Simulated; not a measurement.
**Which starts lead to the lowest Hf₇S cell?**

The calculation used DFT PBE, scalar-relativistic, plane waves, PAW. Each cell gets a short relaxation within its symmetry: 420 eV, a coarse mesh through Γ, smearing of 0.2 eV, at most 16 steps to 0.08 eV/Å and 0.8 GPa. No spin polarisation. Energies are free energies per atom, good to about 0.1 eV/atom between metallic cells, end volumes are rough, and groups of ends are read at 0.1 Å.

The candidates are structure types from databases with the species swapped, cells proposed by chemical analogy and random cells on Wyckoff sites, with guessed sizes.

| # | made from | sites | V start (Å³/atom) |
| --- | --- | --- | --- |
| 1 | random sites (P6/mmm) | Hf 2d, 1b, 4h; S 1a | 20.1 |
| 2 | random sites (R-3m) | Hf 18f, 3a; S 3b | 19.7 |
| 3 | random sites (P6/mmm) | Hf 6m, 1b; S 1a | 22.0 |
| 4 | random sites (I4/mmm) | Hf 8i, 4e, 2b; S 2a | 22.2 |
| 5 | proposed by analogy (Im-3m) | Hf 6b, 8c; S 2a | 19.2 |
| 6 | random sites (P-62m) | Hf 3f, 2e, 2c; S 1a | 24.1 |
| 7 | random sites (P4/mmm) | Hf 4l, 1b, 2e; S 1d | 20.1 |
| 8 | Si7Ge cell (P-43m) | Hf 4e, 3c; S 1a | 26.2 |
| 9 | random sites (P-62m) | Hf 6j, 1a; S 1b | 23.9 |
| 10 | random sites (Pm-3m) | Hf 6e, 1a; S 1b | 23.6 |
| 11 | Mg7Al cell (P-6m2) | Hf 3j, 3k, 1f; S 1a | 25.7 |
| 12 | Zn7Mo cell (Fm-3m) | Hf 24d, 4b; S 4a | 19.1 |
| 13 | proposed by analogy (P-3m1) | Hf 1b, 2d, 2d, 2d; S 1a | 19.4 |
| 14 | random sites (F-43m) | Hf 4c, 24f; S 4b | 24.8 |
| 15 | random sites (R-3m) | Hf 9d, 9e, 3a; S 3b | 19.3 |
| 16 | Mg7Sn cell (P-6m2) | Hf 3j, 3k, 1d; S 1a | 24.5 |
| 17 | random sites (Pm-3m) | Hf 6e, 1b; S 1a | 24.5 |
| 18 | Mg7Cu cell (P-6m2) | Hf 3j, 3k, 1b; S 1e | 25.5 |
| 19 | proposed by analogy (P-6m2) | Hf 3j, 3k, 1f; S 1a | 19.2 |
| 20 | proposed by analogy (P-6m2) | Hf 2h, 2i, 2h, 1f; S 1a | 19.5 |
| 21 | random sites (F-43m) | Hf 24f, 4d; S 4a | 21.7 |
| 22 | random sites (P6/mmm) | Hf 1a, 2e, 2c, 2d; S 1b | 21.8 |
| 23 | random sites (F-43m) | Hf 4a, 24f; S 4c | 20.8 |
| 24 | random sites (P-6m2) | Hf 6n, 1c; S 1f | 24.6 |
| 25 | random sites (Pm-3) | Hf 6g, 1a; S 1b | 21.1 |
| 26 | CaMg7 cell (P-6m2) | Hf 3k, 3j, 1e; S 1b | 26.8 |
| 27 | random sites (I4/mmm) | Hf 4e, 8j, 2a; S 2b | 20.6 |
| 28 | random sites (Fm-3m) | Hf 24d, 4a; S 4b | 21.7 |
| 29 | proposed by analogy (Fm-3m) | Hf 24d, 4b; S 4a | 19.2 |
| 30 | Fe7Co cell (Im-3m) | Hf 6b, 8c; S 2a | 20.6 |
| 31 | random sites (P6/mmm) | Hf 3g, 3f, 1a; S 1b | 20.2 |

Q: What does the screen give?

A: The lowest end has space group P-6m2 (No. 187) and 21.5 Å³/atom; only candidate 20 reaches it. The lowest start before relaxing, candidate 20, is that one. 1 other end lies within 0.1 eV/atom of it, so the top isn't resolved yet.

```
 #  E start (eV/atom)  E end (eV/atom)  end group  V end (Å³/atom)       finished  same end as
20               0.08             0.00      P-6m2             21.5            yes            -
13               0.19             0.06      P-3m1             21.6            yes            -
25               0.38             0.33       Pm-3             21.3            yes            -
26               0.66             0.34      P-6m2             21.3            yes            -
18               0.54             0.34      P-6m2             21.3            yes           26
11               0.56             0.34      P-6m2             21.3            yes           26
16               0.46             0.34      P-6m2             21.3            yes           26
19               0.42             0.34      P-6m2             21.2            yes           26
28               0.36             0.35      Fm-3m             21.2            yes            -
15               0.78             0.35      Fm-3m             21.2            yes           28
12               0.42             0.35      Fm-3m             21.2            yes           28
29               0.42             0.35      Fm-3m             21.2            yes           28
14               2.27             0.42      F-43m             24.6            yes            -
21               1.72             0.42      F-43m             24.6            yes           14
30               0.47             0.47      Im-3m             21.2            yes            -
 5               0.54             0.47      Im-3m             21.3            yes           30
31               1.04             0.67     P6/mmm             22.1            yes            -
 2               5.67             0.97       R-3m             23.3            yes            -
 1               1.46             1.13     P6/mmm             23.8            yes            -
22               3.15             1.16     P6/mmm             26.4            yes            -
 7               2.62             1.44     P4/mmm             27.2            yes            -
23               1.94             1.54      F-43m             27.2            yes            -
24               3.16             1.56      P-6m2             33.3            yes            -
 9               5.40             1.62     P6/mmm             31.9            yes            -
 3              15.45             1.79     P6/mmm             28.7  stopped early            -
 4               8.69             1.98     I4/mmm             31.4            yes            -
27               7.89             1.98     I4/mmm             31.4            yes            4
 8               2.38             2.03      P-43m             32.2            yes            -
 6               7.84             2.76      P-62m             55.7            yes            -
17               7.56             2.96      Pm-3m             58.4            yes            -
10               9.95             3.32      Pm-3m             59.6            yes            -
```

Energies count from the lowest end; groups are read at 0.1 Å. Cells stopped early, at the step cap or the time limit, are upper bounds. Ends are matched loosely, so a merged end can be a slightly distorted copy, and ends listed apart can be strained forms of one structure.

These runs have no spin–orbit coupling, which can matter for Hf. A magnetic state wasn't ruled out in cells without spin, among them Pm-3. The runs shown took about 35 CPU minutes on Intel(R) Xeon(R) 6975P-C (Granite Rapids), a shared host. Some structure types and database cells were kept out of the candidates from the start, so a known form may be missing.
